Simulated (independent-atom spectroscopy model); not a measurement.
# Ion backscattering of Si₃Sb₂O₉

Material: Si₃Sb₂O₉, density 4.108 g/cm³ (from a DFT-relaxed cell). Simulated ion backscattering from a thin film (Rutherford cross sections with L'Ecuyer screening, mean atomic weights, no energy loss or resonances); ideal resolution, and atoms about as light as the ion give no peak.

Input settings:

```yaml
task: "rbs"
elements: ["Si", "Sb", "O"]
counts: [3, 2, 9]
density: 4.108   # g/cm^3
ion: "He"
ion_energy: 1.0   # MeV
scattering_angle: 150   # deg
```

Conditions: 1 MeV ⁴He ions, scattering angle 150°.

| energy (keV) | assignment | relative intensity | kinematic factor | cross section (b/sr) |
| --- | --- | --- | --- | --- |
| 385 | O | 10.1 | 0.3848 | 0.340 |
| 585 | Si | 11.1 | 0.5852 | 1.12 |
| 885 | Sb | 100.0 | 0.8845 | 15.2 |
